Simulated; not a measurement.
MnPt (L1₀ or tetragonal B2, space group No. 123) at seven volumes, r²SCAN (plane waves, PAW), shape and atoms relaxed at each. One row is withheld.

| V (Å³/atom) | P (GPa) |
|---|---|
| 13.393 | 21.34 |
| 13.834 | 12.93 |
| 14.276 | 5.88 |
| 14.717 | 0.01 |
| 15.159 | -4.88 |
| 15.600 | -8.98 |
| 16.042 | ? |

Question: Fit the shown pressures and predict the withheld one.

Answer: Third-order Birch–Murnaghan: P = (3/2)B₀(x^(7/2) − x^(5/2))[1 + (3/4)(B′ − 4)(x − 1)] with x = (V₀/V)^(2/3). Least squares on the six rows gives V₀ = 14.719 Å³/atom, B₀ = 178.5 GPa, B′ = 5.00. At V = 16.042, x = 0.9442 and P = -12.39 GPa. The run itself gave -12.40 GPa.

Space group P4/mmm (L1₀ or tetragonal B2). The start of the workflow was typed in or built on a structure type; the Crystallography Open Database files this formula in space group No. 123, but the cells were not matched. Whether it is the stable phase at ambient conditions was not checked. The r²SCAN relaxation kept the symmetry of its start, as lowered by the spin order; whether a distortion lowers the energy is not shown. Spin order of the final state: antiferromagnetic, chosen from 5 collinear starts compared on coarse meshes (ties went to the first, and starts can fall back to one state), not a proven ground state. Other orbital occupations within this spin state were not tried. Spin–orbit coupling is left out wherever it is not named.

Potentials: the earlier of the program's two PAW sets. The files were generated under PBE; for other functionals the program regenerates the frozen cores, and for LDA and PBEsol the local potential too.
